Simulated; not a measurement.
# NaTl-type RaGa

Computed with an electronic-structure code (plane waves, PAW, 600 eV cutoff): PBE, scalar-relativistic, no spin polarisation, 8×8×8 k-mesh, Gaussian smearing of 0.05 eV. The datasets are the program's generated set soft_2.

```cif
data_structure
_symmetry_space_group_name_H-M 'P 1'
_symmetry_Int_Tables_number 1
_cell_length_a 5.9058
_cell_length_b 5.9058
_cell_length_c 5.9058
_cell_angle_alpha 60.000
_cell_angle_beta 60.000
_cell_angle_gamma 60.000
_cell_volume 145.66
loop_
_atom_site_label
_atom_site_type_symbol
_atom_site_fract_x
_atom_site_fract_y
_atom_site_fract_z
_atom_site_occupancy
Ra1 Ra 0.75000 0.75000 0.75000 1
Ra2 Ra 0.50000 0.50000 0.50000 1
Ga1 Ga 0.00000 0.00000 0.00000 1
Ga2 Ga 0.25000 0.25000 0.25000 1
```

The structure was built from a prototype; whether the compound forms in it isn't claimed.

The cell above was scaled in volume, its shape and atoms being fixed by the lattice's symmetry. Energies are counted from the cell above.

The cell is relaxed to zero pressure at this level.

```
V (Å³/atom)  ΔE (meV/atom)  P (GPa)
      34.41            8.3     1.37
      34.96            4.4     0.97
      35.69            1.1     0.48
      36.41            0.0     0.04
      37.14            0.8    -0.34
      37.87            3.2    -0.68
      38.96            9.4    -1.11
      40.06           18.3    -1.47
```

(1) What do the points give for the equilibrium volume, the bulk modulus and its pressure derivative (third-order Birch–Murnaghan)?

Answer:

(1) V0 = 36.47 Å³/atom, B0 = 20 GPa, B0′ = 5.5.

B0·V0 = 20.3 GPa × 36.47 Å³ = 4.62 eV/atom sets the scale: near the minimum ΔE ≈ ½ B0 V0 x², with x = V/V0 − 1, and a pressure of 0.20 GPa squeezes the volume by about 1 %. At the ends of the curve: x = −5.6 % predicts 7.3 meV/atom and the run gives 8.3; x = +9.8 % predicts 22.4 meV/atom and the run gives 18.3. The curve is steeper than the parabola on the compressed side and flatter on the expanded side: the bulk modulus rises with pressure.

For elements this heavy, spin–orbit coupling would shift levels and gaps; it isn't included here. The run is a metal.

Run times: 8 of the runs behind this (PBE single point; inputs of 4 atoms) took 19 to 81 s of wall time each (median 21 s), on 2 threads (processor not recorded). The program was a development build.
